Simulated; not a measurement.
Relaxed-ion elastic tensor of TlF in space group Pbcm (No. 57; Tl on 4d, F on 4d) in GPa (Voigt order), LDA (plane waves, PAW); density 9.70 g/cm³, 19.11 Å³ per atom.

```tsv
	1	2	3	4	5	6
1	36.9	16.7	15.7	0.0	0.0	0.0
2	16.7	29.0	29.8	0.0	0.0	0.0
3	15.7	29.8	53.6	0.0	0.0	0.0
4	0.0	0.0	0.0	13.9	0.0	0.0
5	0.0	0.0	0.0	0.0	10.1	0.0
6	0.0	0.0	0.0	0.0	0.0	5.8
```

Task: Is the crystal mechanically stable?

Result: Yes: the smallest eigenvalue of C is 5.8 GPa.

Task: Work out the Voigt, Reuss and Hill averages.

Result: K_V = 27.1, K_R = 24.3, K_H = 25.7; G_V = 9.8, G_R = 7.5, G_H = 8.6 GPa.

Task: Give Young's modulus, Poisson's ratio, Pugh's ratio and the universal anisotropy index.

Result: E = 9KG/(3K + G) = 23.3 GPa; ν = 0.35; K/G = 2.98 (ductile by the Pugh limit of 1.75); A_U = 5G_V/G_R + K_V/K_R − 6 = 1.65.

Task: Estimate the sound speeds and the Debye temperature.

Result: v_l = √((K + 4G/3)/ρ) = 1960 m/s, v_t = √(G/ρ) = 943 m/s, mean 1060 m/s; Θ = (h/k)(3n/4πV)^(1/3) v_m = 118 K.

Task: How much does each axis shrink under pressure?

Result: Linear compressibilities β_i = Σ_j S_ij (j = 1 to 3): x 16, y 26, z -0.28 per TPa.

The first step of the workflow began from a Materials Project structure, measured or hypothetical; the Crystallography Open Database files this formula in space group No. 57, but the cells were not matched. Whether it is the stable phase at ambient conditions was not checked. Symmetry was held in the LDA relaxation; phonons on a q-mesh show no instability. A crystal of weakly bound chains computed without a dispersion correction: the cell and the soft elastic constants depend strongly on that. Spin–orbit coupling is left out wherever it is not named.

Potentials: the earlier of the program's two PAW sets. The files were generated under PBE; for other functionals the program regenerates the frozen cores, and for LDA and PBEsol the local potential too.
